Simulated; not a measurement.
K2LiRhF6:
```
CELL_PARAMETERS angstrom
      0.00000     4.00997     4.00997
      4.00997     0.00000     4.00997
      4.00997     4.00997     0.00000
ATOMIC_POSITIONS crystal
  K  0.75000 0.75000 0.75000
  K  0.25000 0.25000 0.25000
  Li 0.50000 0.50000 0.50000
  Rh 0.00000 0.00000 0.00000
  F  0.75268 0.24732 0.24732
  F  0.24732 0.75268 0.75268
  F  0.24732 0.75268 0.24732
  F  0.75268 0.24732 0.75268
  F  0.24732 0.24732 0.75268
  F  0.75268 0.75268 0.24732
```

This is the r²SCAN-relaxed structure.

**Question.** All from r²SCAN (plane waves, PAW), unless another level is named. Predict the Bader charges.

**Answer.** K +0.90, Li +0.93, Rh +1.64, F -0.73 e.

Space group Fm-3m. The first step of the workflow began from a Materials Project structure, measured or hypothetical; the Crystallography Open Database copy checked does not list it. Its standing as an ambient phase is unchecked. Symmetry was held in the r²SCAN relaxation; its stability against distortions is not shown here. The run is not spin-polarised.

Potentials: the later of the program's two PAW sets.
